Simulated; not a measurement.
Polymorphs of ScTiSe

These are results of an electronic-structure code, DFT PBE, scalar-relativistic, plane waves, PAW, not measurements. Settings: cutoff 420 eV, Γ-centred meshes spaced at most about 0.3 Å⁻¹, and about 0.25 Å⁻¹ or finer for metals (2π included), Gaussian smearing. Spin is collinear in cells that carry moments; the others ran without spin or lost their moments.

Energies over the elements count from the elements' standard structures at the same level, with no fitted energy shifts.

These are static total energies at zero pressure. Larger cells and other orderings weren't all tried, so the list isn't exhaustive. In P-6m2 an odd number of electrons in the primitive cell allows no gap without spin; a larger cell or a magnetic state could open one. The reference form of Se is held partly by dispersion forces, which this level lacks. Another magnetic order may lie lower.

Invented guesses were relaxed alike, and ends that match in structure, energy and magnetic state were merged. ΔE counts from the first row. Coordination counts Se atoms around Sc and Ti (those within 1.25 times the shortest such distance or 1.15 times the sum of covalent radii, 1.27 where that leaves under three). The ends were matched against large subsets of the Crystallography Open Database and the Materials Project, so a missing match doesn't prove that a structure is unreported.

| # | reached from | type and space group | atoms | Å³/atom | coordination | ΔE (meV/atom) | gap on mesh (eV) | moments | in databases |
| --- | --- | --- | --- | --- | --- | --- | --- | --- | --- |
| 1 | LaAgGe type (P6_3mc) | P6_3mc (No. 186) | 6 | 20.2 | Sc 3, Ti 3 | 0 | 0.00 | none | no match |
| 2 | NbCrN type (P4/nmm) | P4/nmm (No. 129) | 6 | 18.7 | Sc 4, Ti 5 | 19 | 0.00 | none | no match |
| 3 | HfVSi type (P4/nmm) | P4/nmm (No. 129) | 6 | 17.7 | Sc 4, Ti 5 | 103 | 0.00 | parallel, 0.3 μB | no match |
| 4 | YbPPt type (P-6m2) | P-6m2 (No. 187) | 3 | 19.5 | Sc 6, Ti 3 | 251 | 0.00 | none | no match |
| 5 | LaPPt type (P6_3/mmc) | P6_3/mmc (No. 194) | 6 | 17.5 | Sc 6, Ti 5 | 270 | 0.00 | none | no match |

The lowest: Space group P6_3mc (No. 186), hexagonal, a = 3.461 Å, c = 11.676 Å. Sc has 3 Se at 2.73 Å, 3 Ti at 3.08 Å and 6 Sc at 3.46 Å; Ti is surrounded by 3 Se at 2.58 Å, 3 Sc at 3.08 Å and 6 Ti at 3.46 Å; around Se lie 3 Ti at 2.58 Å and 3 Sc at 2.73 Å. Its energy over the elements is −0.73 eV/atom. A negative formation energy is needed for stability but isn't enough: competing phases decide. An observed structure of this formula, if there is one, may be missing.

```cif
data_structure
_symmetry_space_group_name_H-M 'P 1'
_symmetry_Int_Tables_number 1
_cell_length_a 3.4606
_cell_length_b 3.4606
_cell_length_c 11.6757
_cell_angle_alpha 90.000
_cell_angle_beta 90.000
_cell_angle_gamma 120.000
_cell_volume 121.09
loop_
_atom_site_label
_atom_site_type_symbol
_atom_site_fract_x
_atom_site_fract_y
_atom_site_fract_z
_atom_site_occupancy
Sc1 Sc 0.66667 0.33333 0.55583 1
Sc2 Sc 0.33333 0.66667 0.05583 1
Ti1 Ti 0.00000 0.00000 0.25697 1
Ti2 Ti 0.00000 0.00000 0.75697 1
Se1 Se 0.66667 0.33333 0.89681 1
Se2 Se 0.33333 0.66667 0.39681 1
```

The second: Space group P4/nmm (No. 129), tetragonal, a = 3.389 Å, c = 9.772 Å. Sc has 4 Se at 3.02 Å, 1 Ti at 3.07 Å, 4 Sc at 3.19 Å and 4 Sc at 3.39 Å; around Ti lie 5 Se at 2.69–2.75 Å, 4 Ti at 2.84 Å, 1 Sc at 3.07 Å and 4 Ti at 3.39 Å; Se is surrounded by 5 Ti at 2.69–2.75 Å, 4 Sc at 3.02 Å and 4 Se at 3.39 Å. Counting Se atoms around Sc and Ti, the first has Sc 3, Ti 3 and the second has Sc 4, Ti 5. Cells relaxed within their symmetry can be saddle points. Some types were kept out of the candidates beforehand, so the set may lack a known form.
